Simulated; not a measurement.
Consider the following.

Y:
```cif
data_Y3
_chemical_formula_sum 'Y3'
_space_group_name_H-M_alt 'P 1'
_space_group_IT_number 1
_cell_length_a 9.01165
_cell_length_b 9.01165
_cell_length_c 9.01165
_cell_angle_alpha 23.279
_cell_angle_beta 23.279
_cell_angle_gamma 23.279
loop_
_space_group_symop_operation_xyz
  'x, y, z'
loop_
_atom_site_label
_atom_site_type_symbol
_atom_site_fract_x
_atom_site_fract_y
_atom_site_fract_z
_atom_site_occupancy
Y1 Y 0.00000 0.00000 0.00000 1
Y2 Y 0.77755 0.77755 0.77755 1
Y3 Y 0.22245 0.22245 0.22245 1
```
The run is spin-polarised.

This is the r²SCAN-relaxed structure.

### Question
All from the unnamed program at the r²SCAN level (PAW), unless another level is named. Predict the magnetic order.

### Answer
antiferromagnetic.

Space group R-3m (9R (Sm type)). The workflow started from a Materials Project entry (that database holds measured and hypothetical structures alike); the Crystallography Open Database copy checked does not list it. It is not the phase usual at ambient conditions (space group No. 194). The r²SCAN relaxation kept the symmetry of its start, as lowered by the spin order; whether a distortion lowers the energy is not shown. The final state is antiferromagnetic, chosen from 2 collinear starts compared on coarse meshes (ties went to the first, and starts can fall back to one state), not a proven ground state. Both starts were magnetic, and the order is an r²SCAN result: real yttrium in its usual phase is paramagnetic. Other orbital occupations within this spin state were not tried.

Potentials: the later of the program's two PAW sets.
